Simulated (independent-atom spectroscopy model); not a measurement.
## Angle-resolved photoemission from 6.9 nm WSe₂ on Si

Calculated: angle-resolved photoelectron peak ratio of a uniform film on a substrate, with effective attenuation lengths from TPP-2M inelastic mean free paths (nominal band gaps) corrected for elastic scattering by the single-scattering albedo, Dirac-Hartree-Slater cross sections, magic-angle geometry in the dipole approximation. Angles are from the surface normal. Film WSe₂ (8.56 g/cm³) on Si (2.33 g/cm³), photon energy 1486.7 eV, peaks W 4d5/2 (film) and Si 2s (substrate).

Attenuation lengths: 1.77 nm for the film peak in the film, 1.88 nm for the substrate peak in the film and 2.75 nm in the substrate.

The ratio is R = R∞·[1 − exp(−d/(L_f cos θ))]/exp(−d/(L_s cos θ)), with L_f and L_s the first two lengths and R∞ = 1.964 the ratio of the bulk signals, which holds the third.

```
emission angle (°)  film/substrate ratio
                 0                  75.0
                10                  79.5
                20                  95.3
                30                   133
                40                   233
```
